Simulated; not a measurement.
K2ZrF6 at a changed volume: ⁹¹Zr NMR of the central transition

Cell: a COD entry, relaxed with PBE at fixed cell and then changed (volume scaled by 0.95).

Space group Cmcm (No. 63); a = 6.4685, b = 11.2067, c = 6.8224 Å.

| site | Wyckoff | site symmetry | x | y | z |
| --- | --- | --- | --- | --- | --- |
| K | 8f | m.. | 0.5000 | 0.8443 | 0.4996 |
| Zr | 4c | m2m | 0.5000 | 0.5517 | 0.7500 |
| F7 | 8g | ..m | 0.2927 | 0.9902 | 0.7500 |
| F11 | 8f | m.. | 0.5000 | 0.6015 | 0.0463 |
| F15 | 8g | ..m | 0.6916 | 0.7003 | 0.7500 |

One atom of each set is listed; the run and its k-mesh use a cell of 18 atoms with edges of 6.47, 6.47, 6.82 Å.

Computed with an electronic-structure code: DFT, PBE, plane waves and PAW, scalar-relativistic, 420 eV cutoff, Γ-centred 4×4×3 k-points, Fermi–Dirac smearing 0.02 eV.

⁹¹Zr has I = 5/2 and Q = -176.0 mb (Pyykkö 2018); at 21.1 T its Larmor frequency is ν₀ = 83.9 MHz. Only the quadrupole interaction is simulated: positions count from each site's isotropic chemical shift, and shift anisotropy, dipolar and J coupling are left out.

Problem. Give C_Q, η, the quadrupolar product P_Q = |C_Q|(1 + η²/3)^½, the second-order isotropic shift and the breadth of the pattern (static powder) for each Zr site.

Solution. 

| site | first shell | C_Q (MHz) | η | P_Q (MHz) | δ_QIS (ppm) | breadth (kHz) |
| --- | --- | --- | --- | --- | --- | --- |
| Zr | 8 F at 2.02–2.21 Å | 38.9 | 0.77 | 42.6 | -1549 | 962 |

δ_QIS = −(ν_Q²/30ν₀²)[I(I+1) − 3/4](1 + η²/3) × 10⁶ ppm with ν_Q = 3|C_Q|/[2I(2I−1)]; it falls as 1/B₀² in ppm, and the breadth as 1/B₀ in kHz.

Without spin–orbit coupling (the program notes it for Zr) the gradients can shift by some per cent, and by up to a factor of two, as the program warns. At this changed cell the PBE pressure is 8 GPa. The atoms aren't relaxed in the changed cell (largest force 0.6 eV/Å).

The run behind this (18 atoms in its input) took 19 s of wall time on one thread of Intel Xeon at 2.6 GHz (Ice Lake). Launch command: `dft run input.yaml --threads 1 --pin off --max-ram 3072MiB --backend cpu --events-out ev --progress --plain --runs-dir out`. The host was shared, and the program was a development build.
